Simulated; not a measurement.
An input:

Input:
```yaml
crystal:
  lattice:
    - [2.6600001844, 0.0, 0.0]
    - [-1.3300000922, 2.3036277338, 0.0]
    - [0.0, 0.0, 4.93696]
  atoms:
    - { symbol: Zn, position: [0.3333333333, 0.6666666667, 0.75] }
    - { symbol: Zn, position: [0.6666666667, 0.3333333333, 0.25] }
kpoints:
  mp_grid: { grid: [14, 14, 7] }
basis: { xc_grid: 2 }
hamiltonian:
  xc: pbe
  pseudopotentials: { kind: paw }
scf:
  occupations: { method: gaussian, width: 0.1 }
relax:
  f_tol: 0.02
  max_steps: 150
  cell: {}
output: { eigenvalues: true }
```

**Question.** How many symmetry operations and irreducible k-points will the run report?

**Answer.** 24 operations, 96 of 1372 k-points.

**Question.** With a cutoff of 420 eV, how many plane waves at Γ in the starting cell?

**Answer.** 587.

It took roughly 34 core-seconds on shared server cores.

Space group P6_3/mmc (hcp (Mg type)). Symmetry was held in the PBE relaxation.

Potentials: the later of the program's two PAW sets.

The program is a plane-wave DFT code.
